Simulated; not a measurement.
LaOF (P4/nmm) was relaxed and computed twice (plane waves, PAW), once with HSE06 and once with LDA.

```csv
,run 1,run 2
cell,"a = 4.071 Å, b = 4.071 Å, c = 5.827 Å, α = 90.00°, β = 90.00°, γ = 90.00°","a = b = 4.0010 Å, c = 5.7119 Å, α = β = γ = 90.00°"
gap (eV),6.41,4.55
B₀ by P(V) fit (GPa),112,127
```

Which run used which functional?

Run 1 is HSE06, run 2 is LDA.

Standing as an ambient phase not checked: LaOF, P4/nmm (La on 2c, O on 2b, F on 2a). All cells were relaxed under the symmetry of their starts (and spin orders); stability against distortions was not tested throughout. Spin–orbit coupling is left out wherever it is not named.

Potentials: the later of the program's two PAW sets.

The program is a plane-wave DFT code.
